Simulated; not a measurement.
Crystals of one structure type (rock salt), relaxed and computed with DFT-PBEsol with PAW potentials.

```csv
crystal,a (Å),ΔH_f (eV/atom),"highest Γ mode, no LO–TO term (cm⁻¹)",B₀ by P(V) fit (GPa)
AlRu,4.930,0.22,335,156
ZrRu,5.287,0.10,170,154
NbRu,5.134,0.43,189,206
MoRu,5.043,0.95,92,236
RuW,?,?,?,?
```

Problem. Complete the blanks.

Solution. 
- RuW, a (Å): 5.075
- RuW, ΔH_f (eV/atom): 1.03
- RuW, highest Γ mode, no LO–TO term (cm⁻¹): 92
- RuW, B₀ by P(V) fit (GPa): 254

Typed or built starts, not in the databases checked: AlRu, rock salt; ZrRu, rock salt; NbRu, rock salt; MoRu, rock salt; RuW, rock salt. Unstable at this level: AlRu, rock salt; ZrRu, rock salt; NbRu, rock salt; MoRu, rock salt; RuW, rock salt. All cells were relaxed under the symmetry of their starts (and spin orders); stability against distortions was not tested throughout. Rows with no word on spin ran without spin polarisation. Scalar-relativistic: spin–orbit coupling is off unless named, which matters more the heavier the elements.

Potentials: the earlier of the program's two PAW sets. The files were generated under PBE; for other functionals the program regenerates the frozen cores, and for LDA and PBEsol the local potential too.

Formation energies count from the lowest solids of the elements computed at the same level, not from gases.
